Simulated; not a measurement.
K2BrCl as one 4-atom ordering (R-3m) on the rocksalt lattice, relaxed with r2SCAN, was run in a plane-wave code under altered settings. All numbers are computed, without spin polarisation but where a row says otherwise.

```xyz
4
Lattice="2.2795 1.3161 7.4551 -2.2795 1.3161 7.4551 0.0000 -2.6321 7.4551" Properties=species:S:1:pos:R:3 pbc="T T T"
Cl    2.2795    1.3161    7.4551
Br    0.0000    0.0000   11.1826
K     0.0000    0.0000    5.6812
K     0.0000    0.0000   16.6841
```

The base run's other keys:
```yaml
kpoints:
  mp_grid: { grid: [4, 4, 4] }
hamiltonian:
  xc: hse06
scf:
  occupations: { method: fixed }
  n_extra_bands: 5
```

It takes 11 iterations with 2671 plane waves at 420 eV and 13 k points, and leaves a mean stress of +0.42 GPa. The gap over this mesh is 5.766 eV.

Outcomes, with energy and stress as changes against the base:

| setting | outcome | ΔF (meV/atom) | Δ mean stress (GPa) | gap on the mesh (eV) | iterations |
| --- | --- | --- | --- | --- | --- |
| PBE hybrid, exx coeff 0.4, omega 0.1 1/Å | converged | – | -0.2 | 7.056 | 16 |
| scf.exx.max_outer_iter: 1 | refused | – | – | – | – |
| scf.occupations: tetrahedron | refused | – | – | – | – |

A dash marks a value that wasn't obtained or can't be compared. Stress is positive in compression.

- PBE hybrid, exx coeff 0.4, omega 0.1 1/Å. That is 40 % exact exchange, screened with ω = 0.1 1/Å, against HSE06's 25 % screened at 0.208 1/Å. The mean stress moves by -0.2 GPa and the gap on the mesh by +1.290 eV (to 7.056). Totals of different functionals aren't comparable. The program warns that on this mesh the truncation of the exchange isn't bounded, so part of the change can be an error of the mesh.
- scf.exx.max_outer_iter: 1. It is rejected at once. Error: invalid value for `scf.exx.max_outer_iter`: an exchange loop that starts behind the semilocal warm-up accepts no state before cycle 2, and this deck runs one: type 2 or more, or drop the key
- scf.occupations: tetrahedron. The input is refused before any iteration. Error: 2 input errors — fix all and re-run

Spin-orbit coupling is left out.

The program warns that its thresholds are loose for a hybrid's stress.
